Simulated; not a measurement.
MgO (wurtzite)

```yaml
crystal:
  lattice:
    - [3.30273, 0.00000, 0.00000]
    - [-1.65136, 2.86025, 0.00000]
    - [0.00000, 0.00000, 5.02087]
  atoms:
    - { symbol: Mg, position: [0.33333, 0.66667, 0.00375] }
    - { symbol: Mg, position: [0.66667, 0.33333, 0.50375] }
    - { symbol: O, position: [0.33333, 0.66667, 0.40085] }
    - { symbol: O, position: [0.66667, 0.33333, 0.90085] }
```

The relaxed cell is deformed in two ways at once: its volume V is scaled, and at that volume it is stretched along z (the c axis of the conventional cell) so that c/a changes. Fractional atomic positions are held.

Computed with PBEsol (plane waves to 420 eV, PAW, scalar-relativistic). k mesh 11×11×7 (Γ-centred), Fermi-Dirac smearing 0.05 eV. Compression counts positive. As the atoms are clamped, bonds stretch with the cell, which overstates energies and stresses. MgO was relaxed with its symmetry unable to fall. This structure of MgO comes from the Materials Project and wasn't matched to a measured cell, so whether it has been observed is unchecked; the measured ambient cells at hand have space group No. 225.

```csv
σzz − σxx (GPa),V/V₀ = 0.960,V/V₀ = 0.980,V/V₀ = 1.000,V/V₀ = 1.020,V/V₀ = 1.040
(c/a)/(c/a)₀ = 0.920,?,18.1,17.2,16.3,?
(c/a)/(c/a)₀ = 0.960,?,8.3,8.1,7.8,?
(c/a)/(c/a)₀ = 1.000,-0.8,-0.4,0.0,0.3,0.6
(c/a)/(c/a)₀ = 1.040,-9.2,-8.2,-7.3,-6.5,-5.7
(c/a)/(c/a)₀ = 1.080,-17.0,?,-14.1,-12.8,-11.6
```

Problem. What belongs in the gaps?

Solution. 
- (c/a)/(c/a)₀ = 0.920, V/V₀ = 0.960: 19.2
- (c/a)/(c/a)₀ = 0.920, V/V₀ = 1.040: 15.4
- (c/a)/(c/a)₀ = 0.960, V/V₀ = 0.960: 8.6
- (c/a)/(c/a)₀ = 0.960, V/V₀ = 1.040: 7.6
- (c/a)/(c/a)₀ = 1.080, V/V₀ = 0.980: -15.5

(Under strain, the slope of the energy per volume gives the stress and its curvature an elastic modulus.)
